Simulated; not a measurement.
Si (diamond, Fd-3m) at seven volumes, plane-wave PAW PBE, scaled uniformly. One row is withheld.

```csv
V (Å³/atom),P (GPa),gap on the k-mesh (eV)
18.615,10.26,0.44
19.229,6.29,0.50
19.842,2.90,0.57
20.456,0.00,0.62
21.070,?,?
21.684,-4.56,0.72
22.297,-6.34,0.77
```

### Question
Fit the shown pressures and predict the withheld one.

### Answer
P = (3/2)B₀(x^(7/2) − x^(5/2))[1 + (3/4)(B′ − 4)(x − 1)] with x = (V₀/V)^(2/3). Least squares on the six rows gives V₀ = 20.458 Å³/atom, B₀ = 88.7 GPa, B′ = 4.31. At V = 21.070, x = 0.9805 and P = -2.45 GPa. The run itself gave -2.46 GPa.

### Question
Do the same for the gap.

### Answer
A parabola in y = ln(V/V₀) gives E_g = 0.62 + (1.8)y + (-1)y² eV; at y = 0.0295 that is 0.67 eV. The run gave 0.68 eV.

The cell was relaxed with PBE under the symmetry of its start.

Potentials: the earlier of the program's two PAW sets.
